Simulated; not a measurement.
W:
```yaml
crystal:
  lattice:
    - [2.59332, 1.49725, 9.33474]
    - [-2.59332, 1.49725, 9.33474]
    - [0.00000, -2.99451, 9.33474]
  atoms:
    - { symbol: W, position: [0.08946, 0.08946, 0.58589] }
    - { symbol: W, position: [0.58589, 0.08946, 0.08946] }
    - { symbol: W, position: [0.08946, 0.58589, 0.08946] }
    - { symbol: W, position: [0.41411, 0.91054, 0.91054] }
    - { symbol: W, position: [0.91054, 0.91054, 0.41411] }
    - { symbol: W, position: [0.91054, 0.41411, 0.91054] }
    - { symbol: W, position: [0.16734, 0.16734, 0.16734] }
    - { symbol: W, position: [0.83266, 0.83266, 0.83266] }
    - { symbol: W, position: [0.00000, 0.00000, 0.00000] }
    - { symbol: W, position: [0.45449, 0.45449, 0.45449] }
    - { symbol: W, position: [0.54551, 0.54551, 0.54551] }
    - { symbol: W, position: [0.34726, 0.34726, 0.34726] }
    - { symbol: W, position: [0.65274, 0.65274, 0.65274] }
```

Relaxed with PBE. Special points in fractions of this cell's reciprocal vectors: Γ (0.000, 0.000, 0.000); T (0.500, 0.500, 0.500); H2 (0.816, 0.184, 0.500); H0 (0.500, -0.184, 0.184); L (0.500, 0.000, 0.000); S0 (0.342, -0.342, 0.000); S2 (0.658, 0.000, 0.342); F (0.500, 0.000, 0.500).

**Question.** List the band energies nearest the Fermi level at these points for PBE (plane waves, PAW).

**Answer.** In eV from the Fermi level; about four levels below and three above (degenerate sets whole), none deeper than 8.9 eV; points with the same levels are listed once.

```csv
k,below,above
Γ,-0.20 -0.20 -0.01 -0.01,0.37 0.38 0.38
T,-0.03 -0.03 -0.01 -0.01,0.63 0.63 0.82 0.82
H2,-0.39 -0.25 -0.20 -0.13,0.05 0.34 0.35
L,-1.01 -0.79 -0.56 -0.19,0.05 0.15 0.35
S0,-0.38 -0.29 -0.20 -0.03,0.05 0.27 0.30
F,-0.52 -0.50 -0.32 -0.14,0.22 0.67 0.70
```

Space group R-3m. The start of the workflow was typed in or built on a structure type; neither database checked (COD, Materials Project) lists it. It is not the phase usual at ambient conditions (space group No. 229). The PBE relaxation kept the symmetry of its start; whether a distortion lowers the energy is not shown. The run is not spin-polarised. Scalar-relativistic: spin–orbit coupling is off unless named, which matters more the heavier the elements.

Potentials: the earlier of the program's two PAW sets.
